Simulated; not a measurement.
TiPbO$_{3}$ (cubic perovskite), relaxed with HSE06 (plane waves, PAW): a = 3.923 Å, b = 3.923 Å, c = 3.923 Å, α = 90.00°, β = 90.00°, γ = 90.00°.

| Quantity | Value |
|---|---|
| gap (eV) | 2.72 |
| B₀ by P(V) fit (GPa) | 197 |

The same phase is relaxed and computed with PBEsol in the same code. What are the cell and these values now?

a = 3.9193 Å, b = 3.9193 Å, c = 3.9193 Å, α = 90.00°, β = 90.00°, γ = 90.00°.

* **gap (eV)**: 1.57
* **B₀ by P(V) fit (GPa)**: 190

Not the usual ambient phase: TiPbO3, cubic perovskite. All cells were relaxed under the symmetry of their starts (and spin orders); stability against distortions was not tested throughout. Rows with no word on spin ran without spin polarisation. Spin–orbit coupling is left out wherever it is not named.

Potentials: the later of the program's two PAW sets.

The program is a plane-wave DFT code.
